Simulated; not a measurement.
In r²SCAN (plane waves, PAW), TeO2 in the orthorhombic phase (P2_12_12_1; Te on 4a, O on 4a, O on 4a) relaxes to a = 4.433 Å, b = 4.883 Å, c = 8.784 Å. O on 4a has 2 nearest neighbours from 1.91 Å (bent). Against the elements it lies at -1.03 eV/atom, with no fitted shifts.

It is gapped at this level: 3.49 eV (indirect). Gap from r²SCAN with spin–orbit coupling: 3.36 eV. The electron mass is 0.48, 0.78, 0.93 mₑ (principal values). The hole mass is 2.8, 3.6, 5.2 mₑ (principal values).

An equation-of-state fit gives a bulk modulus of 26.9 GPa.

The workflow started from a Materials Project entry (that database holds measured and hypothetical structures alike); the Crystallography Open Database files this formula in space group No. 19, but the cells were not matched. Its standing as an ambient phase is unchecked. The r²SCAN relaxation kept the symmetry of its start; whether a distortion lowers the energy is not shown. The references are the lowest solids computed at this level, not always the standard phases (solids in place of the gases). Spin–orbit coupling is left out wherever it is not named.

Potentials: the later of the program's two PAW sets.
